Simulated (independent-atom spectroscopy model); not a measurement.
## Data sheet for Sr₃CuIrO₆ from an independent-atom model

Density 6.52 g/cm³ (from a DFT-relaxed cell); formula mass 615 g/mol; mass fractions Sr 42.8 %, Cu 10.3 %, Ir 31.3 %, O 15.6 %.

**X-ray optical constants.** Calculated from Henke scattering factors for independent atoms, n = 1 − δ + iβ; rough below about 100 eV and near edges. The attenuation length counts photoabsorption alone, and no critical angle is given where β exceeds 0.3 δ.

| hν (eV) | δ | β | attenuation length (μm) | critical angle (°) |
| --- | --- | --- | --- | --- |
| 52.8 | 1.240e-01 | 8.089e-02 | 0.0231 | – |
| 69.9 | 7.569e-02 | 4.103e-02 | 0.0344 | – |
| 183.3 | 9.395e-03 | 8.503e-03 | 0.0633 | – |
| 392.4 | 4.134e-03 | 2.656e-03 | 0.0947 | – |
| 676.8 | 1.835e-03 | 8.103e-04 | 0.180 | – |
| 813 | 1.334e-03 | 4.699e-04 | 0.258 | – |
| 1080 | 8.019e-04 | 2.378e-04 | 0.384 | 2.29 |
| 1253.6 | 6.073e-04 | 1.490e-04 | 0.528 | 2.00 |
| 8047.8 | 1.774e-05 | 8.945e-07 | 13.7 | 0.341 |

The total electron density is 1.71 per Å³.

**Photoelectron survey.** Simulated without chemical shifts from Dirac-Slater cross sections, dipole angular factors and TPP-2M paths; analyser transmission is flat. The TPP-2M gap parameter is set to 0, which shortens the paths if the solid is an insulator. Listed are full shells bound by more than 14 eV, with kinetic energy above 150 eV and area above 1 % of the strongest (a doublet is listed only if both partners pass the cuts on binding and kinetic energy, and then whole if its stronger partner passes 1 %); Auger lines and the 2s levels of N, O and F are left out, and shallow levels are bands in real solids.

Conditions: photon energy 1486.7 eV, 45° between source and analyser.

```
binding energy (eV)  assignment  relative intensity
               20.1    Sr 4p3/2                12.8
               21.6    Sr 4p1/2                 6.7
               38.9       Sr 4s                 6.9
               48.0    Ir 5p3/2                 8.2
               60.8    Ir 4f7/2                69.0
               63.0    Ir 5p1/2                 3.5
               63.8    Ir 4f5/2                54.2
               75.1    Cu 3p3/2                13.5
               77.3    Cu 3p1/2                 7.1
               95.2       Ir 5s                 3.4
              122.5       Cu 3s                 7.2
              134.2    Sr 3d5/2                75.6
              136.0    Sr 3d3/2                51.8
              270.0    Sr 3p3/2                96.0
              280.3    Sr 3p1/2                49.3
              296.3    Ir 4d5/2                82.7
              311.9    Ir 4d3/2                57.0
              358.7       Sr 3s                36.9
              495.8    Ir 4p3/2                36.4
              532.0        O 1s               100.0
              577.8    Ir 4p1/2                12.9
              691.1       Ir 4s                 9.8
              932.7    Cu 2p3/2                70.1
              952.3    Cu 2p1/2                35.4
             1096.7       Cu 2s                17.1
```

**Core-loss edges.** Simulated for a thin specimen: atoms × partial cross section (first Born approximation, Dirac-Hartree-Slater continuum), single scattering, no white lines or giant resonances. Listed are K, p, d and f edges from 35 to 3200 eV; where a pair is split by more than 0.35 of the window only the lower edge is given, and overlap of windows is ignored.

Conditions: 200 keV beam, collection semi-angle 50 mrad, window 200 eV.

```
edge (eV)  assignment  relative intensity  cross section (b)
       48     Ir O2,3                37.4             126000
       61     Ir N6,7                37.3             125000
       75     Cu M2,3                15.4              51800
      134     Sr M4,5               100.0             112000
      270     Sr M2,3                12.0              13500
      296     Ir N4,5                 2.8               9250
      496       Ir N3                0.66               2240
      532         O K                 6.1               3390
      933     Cu L2,3                 1.2               3960
     1940     Sr L2,3                0.68                758
     2040       Ir M5                0.22                757
     2551       Ir M3               0.050                170
```

**Electron mean free paths.** Computed with TPP-2M (inelastic) and free-atom Dirac partial waves (elastic, transport); the effective attenuation length for overlayers is L = λ(1 − 0.738 ω) with albedo ω = λ/(λ + λ_tr). The TPP-2M gap parameter is set to 0, which shortens the paths if the solid is an insulator. Both formulas are extrapolated above 2 keV.

TPP-2M valence count per formula unit: 62; free-electron plasmon energy 23.4 eV.

```
energy (eV)  inelastic λ (nm)  elastic (nm)  transport (nm)  albedo  attenuation length (nm)
        100             0.484         0.242           0.797   0.378                    0.349
        120             0.509         0.271           0.919   0.356                    0.375
        155             0.560         0.317            1.11   0.335                    0.421
       1000              1.82         0.968            5.87   0.237                     1.50
       1200              2.09          1.08            7.33   0.222                     1.75
       2000              3.11          1.48            13.9   0.182                     2.69
       5000              6.56          2.70            50.3   0.115                     6.00
       8000              9.71          3.74             102   0.087                     9.09
```
